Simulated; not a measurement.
Input file for the unnamed code:

Unnamed-code input:
```yaml
crystal:
  lattice:
    - [1.5926328246, 0.91950699, 6.4982132193]
    - [-1.5926328246, 0.91950699, 6.4982132193]
    - [0.0, -1.83901398, 6.4982132193]
  atoms:
    - { symbol: Mo, position: [0.9997791331, 0.9997791331, 0.9997791331] }
    - { symbol: S, position: [0.4127504809, 0.4127504809, 0.4127504809] }
    - { symbol: S, position: [0.253490386, 0.253490386, 0.253490386] }
kpoints:
  mp_grid: { grid: [10, 10, 10] }
  band_path:
    path:
      - [[0.0, 0.0, 0.0], [0.5, 0.5, 0.5], [0.8199848816, 0.1800151184, 0.5]]  # Γ-T-H_2
      - [[0.5, -0.1800151184, 0.1800151184], [0.5, 0.0, 0.0], [0.0, 0.0, 0.0], [0.3400075592, -0.3400075592, 0.0]]  # H_0-L-Γ-S_0
      - [[0.6599924408, 0.0, 0.3400075592], [0.5, 0.0, 0.5], [0.0, 0.0, 0.0]]  # S_2-F-Γ
      - [VBM, CBM]
    npoints: 16
hamiltonian:
  xc: r2scan
  pseudopotentials: { paw: { folder: ./paw }, kind: paw }
scf:
  n_extra_bands: 8
  convergence: { dr2_threshold: 0.0000000001 }
  occupations: { method: fixed }
checkpoint: { write: static.run }
output:
  forces: true
  stress: true
  eigenvalues: true
  cutoff_correction: 700 eV
  dos:
    e_range: [-15.0, 12.0]
    de: 0.05
    nscf_kmesh: { grid: [15, 15, 15] }
    projected: { site_lists: { cell: [Mo, S] } }
```

Output (shortened):

```
basis.fft_grid_basis auto: the FFT boxes are laid along the combinations [[1, 0, -1], [0, 1, -1], [0, 0, 1]] of the cell's own vectors, 3.185, 3.185 and 6.753 …
Pseudopotentials: kind: paw
Pseudopotential: Mo, paw, valence charge 14
Pseudopotential: S, paw, valence charge 6
Functional definition: r2SCAN
Crystal: 3 atoms, lattice volume = 57.097 Å³
Basis set: ecut = 500 eV, 1427 PW (Γ), FFT grids on a1−a3, a2−a3, a3, exchange–correlation on 96×96×200 points (64 copies of the dense FFT grid, shifted against one another)
Bands: 21, of which v1, the nominal top of the filled ones, is band 13 counted from 1 (12 counted from 0)
Symmetry: 6 space group operations
Space group: R3m (ITA 160), of the structure as read, at distance tolerance 3.9e-5 Å
k-points: 116 of 1000 (time reversal used)
PAW frozen core: Mo, regenerated for the run's functional
PAW frozen core: S, regenerated for the run's functional
Initial density: superposition of atomic densities (chi_scale 0.1, normalization cell, long waves kept (reshape's long-wave potential 0.09 eV rms))
Initial wavefunctions: pseudopotential atomic-orbital guess
Eigensolver: davidson
Functional: x = r2scan, c = r2scan; τ floored in thin density (d = 2e-4 eV/Å³)
SCF iter   1: F=—  HF=-6782.740942 eV  |F-HF|=—  |Δ(HF+E_count)|=         —  Δρ=6.12e-2  dr2=2.64e0  dr2_τ=1.41e-1  ethr=3.10e-3  ⟨swp⟩=4.8  Hψ=10869  notcnv=0  defer=641
all-band conjugate gradients solve this SCF's bands
preconditioner: auto → none
SCF iter   2: F=—  HF=-6782.456901 eV  |F-HF|=—  |Δ(HF+E_count)|=   2.84e-1  Δρ=4.20e-2  dr2=2.16e0  dr2_τ=2.78e-1  ethr=3.10e-3  ⟨swp⟩=3.0  Hψ=5556  notcnv=0  defer=670
SCF iter   3: F=—  HF=-6782.351249 eV  |F-HF|=—  |Δ(HF+E_count)|=   1.06e-1  Δρ=3.04e-2  dr2=1.28e0  dr2_τ=5.53e-2  ethr=3.10e-3  ⟨swp⟩=3.3  Hψ=4961  notcnv=0  defer=614
SCF iter   4: F=—  HF=-6782.203558 eV  |F-HF|=—  |Δ(HF+E_count)|=   1.48e-1  Δρ=1.52e-2  dr2=2.14e-1  dr2_τ=1.83e-3  ethr=3.10e-3  ⟨swp⟩=1.9  Hψ=3315  notcnv=0  defer=666
SCF iter   5: F=—  HF=-6782.185150 eV  |F-HF|=—  |Δ(HF+E_count)|=   1.84e-2  Δρ=2.79e-3  dr2=6.83e-3  dr2_τ=2.04e-4  ethr=8.24e-4  ⟨swp⟩=2.1  Hψ=2548  notcnv=0  defer=687
SCF iter   6: F=—  HF=-6782.185185 eV  |F-HF|=—  |Δ(HF+E_count)|=   3.51e-5  Δρ=4.70e-4  dr2=6.24e-5  dr2_τ=9.59e-6  ethr=2.63e-5  ⟨swp⟩=2.5  Hψ=3261  notcnv=0  defer=696
SCF iter   7: F=—  HF=-6782.185271 eV  |F-HF|=—  |Δ(HF+E_count)|=   8.54e-5  Δρ=2.54e-4  dr2=1.46e-4  dr2_τ=3.52e-6  ethr=2.40e-7  ⟨swp⟩=2.7  Hψ=3851  notcnv=0  defer=690
SCF iter   8: F=—  HF=-6782.185249 eV  |F-HF|=—  |Δ(HF+E_count)|=   2.21e-5  Δρ=1.09e-4  dr2=2.28e-5  dr2_τ=7.97e-7  ethr=2.40e-7  ⟨swp⟩=2.0  Hψ=2904  notcnv=0  defer=509
SCF iter  13: F=-6782.185245 eV  HF=-6782.185245 eV  |F-HF|=1.00e-11  |Δ(HF+E_count)|=  2.46e-11  Δρ=1.25e-7  dr2=1.80e-11  dr2_τ=1.56e-12  ethr=1.00e-12  ⟨swp⟩=13.2  Hψ=16532  notcnv=0
SCF 1 converged in 13 iterations: F = -6782.185245 eV  dr2 = 1.80e-11
NSCF: frozen V_eff on 32 k-points
NSCF: frozen V_eff on 32 k-points
NSCF: frozen V_eff on 32 k-points
NSCF: frozen V_eff on 12 k-points
NSCF: frozen V_eff on 17 k-points
NSCF: frozen V_eff on 10 k-points
NSCF: frozen V_eff on 10 k-points
NSCF: frozen V_eff on 10 k-points
NSCF: frozen V_eff on 7 k-points
NSCF: frozen V_eff on 8 k-points
NSCF: frozen V_eff on 6 k-points
NSCF: frozen V_eff on 7 k-points
NSCF: frozen V_eff on 10 k-points
NSCF: frozen V_eff on 10 k-points
NSCF: frozen V_eff on 7 k-points
NSCF: frozen V_eff on 7 k-points
NSCF: frozen V_eff on 6 k-points
NSCF: frozen V_eff on 7 k-points
NSCF: frozen V_eff on 11 k-points
NSCF: frozen V_eff on 10 k-points
NSCF: frozen V_eff on 7 k-points
NSCF: frozen V_eff on 7 k-points
NSCF: frozen V_eff on 7 k-points
NSCF: frozen V_eff on 7 k-points
NSCF: frozen V_eff on 10 k-points
NSCF: frozen V_eff on 10 k-points
NSCF: frozen V_eff on 7 k-points
NSCF: frozen V_eff on 7 k-points
NSCF: frozen V_eff on 7 k-points
NSCF: frozen V_eff on 7 k-points
NSCF: frozen V_eff on 11 k-points
NSCF: frozen V_eff on 3 k-points
NSCF: frozen V_eff on 132 k-points
NSCF: frozen V_eff on 344 k-points
SCF converged after 13 iterations
Free energy (F): -6782.185245 eV
Harris-Foulkes:  -6782.185245 eV  (|F-HF|=1.00e-11)
Internal energy: -6782.185245 eV  (E = F + TS)
E sigma→0 (E₀):  -6782.185245 eV
Estimated correction to a cutoff of 700 eV: -0.002724 eV
Fermi energy:    9.657128 eV
--- Per-component energies (eV) ---
  E_band       = -201.600650
  E_kinetic    = 632.430506
  E_local      = -2209.736027  (includes V_loc(G=0)·N_el)
  E_nonlocal   = 215.916070
  E_hartree    = 869.815337
  E_xc         = -339.154851
  E_vxc        = -423.907658  (∫ρ·V_xc dr)
  E_paw        = -4462.027235  (= ΣΔE_a)
  E_vpaw       = -180.737170  (= ΣTr[D̂ρ^β])
  E_aug_tail   = 0.000022  (compensation charges beyond the density's cutoff)
  E_vtau       = 24.802756  (kinetic-family band-sum trace: ∫τ·v_τ [+ j·A + Jᵃ·Aᵃ] dr)
  E_ewald      = -1488.988332
  E_core_change = -0.440734  (= ΣΔE_core)
  E_smearing   =  0.000000  (= −TS)
  E_closure    =  0.000000  (closes the sum)
  Σ components = -6782.185245   (vs F -6782.185245, Δ=0.00e0)
  [band-id]    e_kinetic+e_local+e_nonlocal+2·e_hartree+e_vxc+e_vpaw+e_augmentation_tail+e_vtau = -201.600826   (vs E_band -201.600650, Δ=-1.76e-4)
--- Forces (eV/Å), atoms counted from 1 ---
  atom   1  Mo     0.00000000     0.00000000     0.00007585
  atom   2  S      0.00000000     0.00000000    -0.00070017
  atom   3  S      0.00000000     0.00000000     0.00061584
  max |Σ_I F_I| component: 8.48e-6 eV/Å
--- Stress (GPa, compression-positive) ---
        0.004207       0.000000       0.000000
        0.000000       0.004207       0.000000
        0.000000       0.000000      -0.000550
  P = ⅓ Tr σ = 0.0026 GPa (0.026 kbar)
  The stress holds the Pulay correction. Without it, at fixed plane waves, as pw.x and ABINIT print it: P = -0.0213 GPa
  The stress includes an estimate of the error left by incomplete SCF convergence (largest component 0.0001 GPa).
--- Band table (eV; the first three rows and the last of 116) ---
  k-point 0: bands = ["-53.7573", "-27.1466", "-26.9388", "-26.9388", "-5.7740", "-4.1911", "2.8895", "6.2730", "6.2730", "7.4146", "7.4146", "8.1129", "8.7566", "11.9902", "11.9902", "12.3084", "12.3084", "15.7307", "17.9400", "18.6635", "20.4014"]
  k-point 1: bands = ["-53.7535", "-27.1388", "-26.9775", "-26.9475", "-5.6197", "-4.1387", "3.0670", "5.9525", "6.4314", "6.8152", "7.1782", "8.3701", "8.7662", "11.8553", "11.9105", "12.1398", "12.2505", "16.4078", "18.0981", "19.2630", "20.1734"]
  k-point 2: bands = ["-53.7433", "-27.1183", "-27.0778", "-26.9704", "-5.1916", "-3.9935", "3.4777", "5.2887", "5.9214", "6.6638", "6.8589", "8.2194", "8.5450", "11.2613", "11.7936", "12.1716", "12.7753", "17.3982", "18.7385", "19.1854", "19.6746"]
  k-point 115: bands = ["-53.7574", "-27.1466", "-26.9388", "-26.9388", "-5.6439", "-4.4155", "3.5462", "6.2658", "6.2658", "6.4869", "7.4285", "7.4285", "9.6571", "12.0376", "12.0376", "12.2417", "12.2417", "15.8581", "18.7913", "19.2332", "20.2804"]
  band table: 21 of 21 bands, residual norms ≤ 1.0e-3 eV
```

Cost: roughly 3 core-minutes on shared cores.

The r²SCAN relaxation kept the symmetry of its start. The run is not spin-polarised. A crystal of weakly bound layers computed without a dispersion correction: the cell and the soft elastic constants depend strongly on that. Scalar-relativistic: spin–orbit coupling is off unless named, which matters more the heavier the elements.

Potentials: the earlier of the program's two PAW sets. The files were generated under PBE; for other functionals the program regenerates the frozen cores, and for LDA and PBEsol the local potential too.

The unnamed code is a plane-wave DFT program.
